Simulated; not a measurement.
Why doesn't this K2NaF6 calculation finish?

The cell (9 atoms) is K2NaF6 as a small cell with a point defect and displaced atoms (not relaxed).

These are results of DFT, r2SCAN, PAW, plane waves, scalar-relativistic in a development build ahead of 0.2.0, not measurements.

```yaml
crystal:
  lattice:
    - [0.000497, 4.021798, 4.024931]
    - [4.029875, -0.001647, 4.027075]
    - [4.029015, 4.023082, -0.000786]
  atoms:
    - { symbol: F, position: [0.721448, 0.222347, 0.283345] }
    - { symbol: F, position: [0.216499, 0.794851, 0.203905] }
    - { symbol: F, position: [0.250776, 0.734774, 0.815103] }
    - { symbol: F, position: [0.789102, 0.224394, 0.794842] }
    - { symbol: F, position: [0.234785, 0.241742, 0.782869] }
    - { symbol: F, position: [0.783826, 0.804269, 0.240204] }
    - { symbol: K, position: [0.30537, 0.249311, 0.215709] }
    - { symbol: K, position: [0.731929, 0.734618, 0.754293] }
    - { symbol: Na, position: [0.476389, 0.551742, 0.491412] }
hamiltonian:
  xc: r2scan
  pseudopotentials: { kind: paw }
basis:
  ecutwfc: 500
kpoints:
  mp_grid: { grid: [3, 3, 3] }
scf:
  occupations: { method: gaussian, width: 0.03 }
  lower_state_search: "off"
  max_iter: 10
output:
  forces: true
  stress: true
```

The starting density is a sum of atomic densities corrected by a trained network, so it is already close to self-consistency.

Command:
```sh
dft run input.yaml --threads 2 --pin off --max-ram 5120MiB --backend cpu --events-out ev --progress --plain --runs-dir out
```

It took 13 s on 2 threads of Arm Neoverse V2 (shared host), peak memory 0.63 GiB.

```json
{"iteration": "1", "Harris–Foulkes energy + 9429 (eV)": "0.1926", "largest residual (eV)": "3.98e-01"}
{"iteration": "2", "Harris–Foulkes energy + 9429 (eV)": "0.1012", "largest residual (eV)": "1.14e+00"}
{"iteration": "3", "Harris–Foulkes energy + 9429 (eV)": "0.1344", "largest residual (eV)": "9.03e-02"}
{"iteration": "4", "Harris–Foulkes energy + 9429 (eV)": "0.1372", "largest residual (eV)": "1.15e-02"}
{"iteration": "5", "Harris–Foulkes energy + 9429 (eV)": "0.1376", "largest residual (eV)": "9.70e-03"}
{"iteration": "6", "Harris–Foulkes energy + 9429 (eV)": "0.1377", "largest residual (eV)": "1.99e-03"}
{"iteration": "7", "Harris–Foulkes energy + 9429 (eV)": "0.1376", "largest residual (eV)": "3.19e-03"}
{"iteration": "8", "Harris–Foulkes energy + 9429 (eV)": "0.1375", "largest residual (eV)": "1.24e-03"}
{"iteration": "9", "Harris–Foulkes energy + 9429 (eV)": "0.1375", "largest residual (eV)": "2.77e-04"}
{"iteration": "10", "Harris–Foulkes energy + 9429 (eV)": "0.1375", "largest residual (eV)": "6.37e-05"}
```

The run ends with: did not converge after 10 iterations: dr2 = 6.37e-5 (threshold 1.00e-7), under the density mixer `msr1`, which `scf.mixing.algorithm: auto` chose by the deck's other keys (type `scf.mixing.algorithm: msr1` to keep it) [...]

Question: Diagnose the failure and say what to change.

Answer: The run is cut off after 10 iterations, too early to settle (residual 4.0e-01 eV at the start, 6.4e-05 eV at the end). The setting at fault is “iteration limit 10”: with the default settings (MSR1 mixing, preconditioner LDOS) the same cell converges in 16 iterations, with no gap on the k-mesh. The iteration limit is simply too low. Changes that cure it: iteration limit raised to 200 (16 iterations).
